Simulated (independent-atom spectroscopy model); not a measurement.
X-ray reflectivity of Fe / InP / Si

Calculated: specular X-ray reflectivity by Parratt recursion with Névot-Croce roughness and Henke factors; no beam divergence or background; θ is the grazing angle of incidence, not 2θ. Photon energy 8047.8 eV; layers from the top.

```
layer  density (g/cm³)  thickness (nm)  roughness of its top (nm)
   Fe             6.73            7.52                       0.64
  InP             4.63            5.23                       0.94
   Si             2.33       substrate                       0.35
```

```tsv
θ (°)	log₁₀ R
0.1	-0.03
0.15	-0.05
0.2	-0.08
0.25	-0.15
0.3	-0.26
0.35	-0.45
0.4	-0.76
0.45	-1.17
0.5	-1.52
0.55	-1.73
0.6	-1.91
0.65	-2.21
0.7	-2.67
0.75	-3.10
0.8	-2.91
0.85	-2.71
0.9	-2.67
0.95	-2.78
1	-3.04
1.05	-3.45
1.1	-3.91
1.15	-3.89
1.2	-3.71
1.25	-3.69
1.3	-3.84
1.35	-4.17
1.4	-4.64
1.45	-4.64
1.5	-4.35
1.55	-4.22
1.6	-4.27
1.65	-4.49
1.7	-4.93
1.75	-5.88
1.8	-5.63
1.85	-5.09
1.9	-4.93
1.95	-4.98
2	-5.23
2.05	-5.77
2.1	-7.66
2.15	-6.15
2.2	-5.67
2.25	-5.55
2.3	-5.63
2.35	-5.90
2.4	-6.46
2.45	-7.16
2.5	-6.53
2.55	-6.20
2.6	-6.13
2.65	-6.23
2.7	-6.49
2.75	-6.90
2.8	-7.12
2.85	-6.89
2.9	-6.72
2.95	-6.69
3	-6.79
3.05	-7.00
```

The reflectivity stays below one half from 0.35° on. Away from its ends the grid shows 7 minima deeper than 0.02 in log₁₀ R, and log₁₀ R is -7.0 at 3.05°.
